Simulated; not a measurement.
## Is this InRhC4N4 stable against decomposition?

Level of theory: DFT PBE, scalar-relativistic, plane waves, PAW. All cells share a 420 eV cutoff and Γ-centred k meshes spaced at most about 0.3 Å⁻¹ (about 0.25 or finer for metals, 2π included). Spin is collinear in cells that carry moments; the others ran without spin or lost their moments.

Energies over the elements count from the elements' standard structures at the same level (N₂ as a molecule), with no fitted energy shifts.

These are static total energies at zero pressure. The reference form of C is held partly by dispersion forces, which this level lacks. The magnetic state reached may not be the lowest.

The competitors are the elements and 11 reference phases of this chemical system (from databases or known types, among them C2N3, C3N4, CN, In2C3N6, In3Rh, InCN2, InN, InRh), relaxed at the same level; other known phases may be missing.

The candidate was reached from: two interpenetrating cyanide-bridged diamond nets.

```
In Rh C N
1.0
     6.23265    0.00000    0.00000
     0.00000    6.23265    0.00000
     0.00000    0.00000    6.23265
In Rh C N
1 1 4 4
Direct
  0.00000 0.00000 0.00000
  0.50000 0.50000 0.50000
  0.20008 0.20008 0.20008
  0.20008 0.79992 0.79992
  0.79992 0.20008 0.79992
  0.79992 0.79992 0.20008
  0.30826 0.30826 0.30826
  0.30826 0.69174 0.69174
  0.69174 0.30826 0.69174
  0.69174 0.69174 0.30826
```

**Question.** Where does it stand against these competitors?

**Answer.** Not stable. Its formation energy is 0.669 eV/atom. The lowest competing mixture at this composition is this:

| phase | space group | source | share of atoms | ΔE_f (eV/atom) |
| --- | --- | --- | --- | --- |
| C | - | element | 0.4000 | -0.0002 |
| N₂ gas | - | element | 0.4000 | 0.000 |
| InRh | Pm-3m (No. 221) | COD | 0.2000 | -0.395 |

The lowest database cell of C (-0.0002) lies slightly below the reference, hence the non-zero entry.

The mixture lies at -0.079 eV/atom, and the candidate lies 0.75 eV/atom above it. The candidate matches no cell in the subsets of the Crystallography Open Database and the Materials Project at hand. Such a cell could exist only far from equilibrium. It carries parallel moments up to 1.2 μB.
